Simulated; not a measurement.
The relaxed structure here is a generated cell of TiB2: the first start was made by a random draw of sites in a space group, and the end was not matched to a known phase here, so it may be hypothetical. Known forms of TiB2 include space group No. 191.

One stationary structure of TiB₂. These are PBE (plane waves to 420 eV, PAW, scalar-relativistic) values and carry that method's errors.

```cif
data_B6Ti3
_chemical_formula_sum 'B6 Ti3'
_space_group_name_H-M_alt 'P 1'
_space_group_IT_number 1
_cell_length_a 3.85875
_cell_length_b 3.85875
_cell_length_c 8.45086
_cell_angle_alpha 90.000
_cell_angle_beta 90.000
_cell_angle_gamma 90.000
loop_
_space_group_symop_operation_xyz
  'x, y, z'
loop_
_atom_site_label
_atom_site_type_symbol
_atom_site_fract_x
_atom_site_fract_y
_atom_site_fract_z
_atom_site_occupancy
B1 B 0.00000 0.00000 0.00000 1
B2 B 0.28503 0.28503 0.00000 1
B3 B 0.71497 0.71497 0.00000 1
B4 B 0.71497 0.28503 0.00000 1
B5 B 0.28503 0.71497 0.00000 1
B6 B 0.00000 0.00000 0.50000 1
Ti1 Ti 0.00000 0.00000 0.24835 1
Ti2 Ti 0.00000 0.00000 0.75165 1
Ti3 Ti 0.50000 0.50000 0.50000 1
```

Q: Find the space group and the Wyckoff positions (tolerance 0.01 Å).

A: Space group P4/mmm (No. 123); a = b = 3.859 Å, c = 8.451 Å, α = β = γ = 90.00°

```csv
atom,site,symmetry,x,y,z
B,1a,4/mmm,0.0000,0.0000,0.0000
B,4j,m.2m,0.2850,0.2850,0.0000
B,1b,4/mmm,0.0000,0.0000,0.5000
Ti,2g,4mm,0.0000,0.0000,0.2484
Ti,1d,4/mmm,0.5000,0.5000,0.5000
```

Q: Give the shortest distances between elements (the closest pairs, up to four, under 3.6 Å).

A: B–B 1.56 Å; B–Ti 2.10 Å; Ti–Ti 3.46 Å.

```yaml
volume_per_atom: 13.98 Å³
density: 2.75 g/cm³
band_gap: zero (metallic)
Density of states at the Fermi level: about 1.0 states/eV/atom (0.05 eV Fermi–Dirac broadening, 12×12×6 k-mesh)
```

No spin polarisation in the result. A magnetic state may lie lower.

The run could not lose the symmetry of its start, so the end can be a saddle point.
